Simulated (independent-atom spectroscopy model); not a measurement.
Calculated thin-foil intensities (RBEB ionisation, xraylib yields and rates) for an ideal detector. Only a fixed set of main lines is modelled (Kα, Kβ; from Sc Lℓ, Lη, Lα, Lβ1-4,6,15, Lγ1-3; from Gd Mα and Mβ, which are rough), and Siegbahn partners within 80 eV are merged at their weighted mean. Lines under 0.5 % are left out. Conditions: 80 keV beam, spectrum up to 10 keV.

Q: Which composition gives this spectrum?

```csv
energy (keV),relative intensity
0.525,100.0
0.556,4.8
0.568,1.4
0.637,35.9
0.648,11.1
0.720,2.2
1.582,3.3
1.649,1.2
1.806,82.5
1.872,35.4
1.943,4.9
2.196,0.62
5.895,48.2
6.490,6.5
```

In this model the signal per atom, relative to the largest, is 0.519 for the peak at 0.525, 0.877 for the peak at 5.895, 1.00 for the peak at 1.806.

A. SrMn₇O₁₂
B. Sr₂Mn₂O₅
C. Sr₃Mn₂O₇
D. Sr₅Mn₅O₁₃

A: C. Assignments: 0.525 O Kα1,2, 0.556 Mn Lℓ, 0.568 Mn Lη, 0.637 Mn Lα1,2, 0.648 Mn Lβ1, 0.720 Mn Lβ3,4, 1.582 Sr Lℓ, 1.649 Sr Lη, 1.806 Sr Lα1,2, 1.872 Sr Lβ1, 1.943 Sr Lβ3,4, 2.196 Sr Lγ2,3, 5.895 Mn Kα1,2, 6.490 Mn Kβ1,3. Intensity over signal per atom gives O 100.0/0.519 ≈ 190, Mn 48.2/0.877 ≈ 55, Sr 82.5/1.00 ≈ 83, in the ratio 7 : 2 : 3.
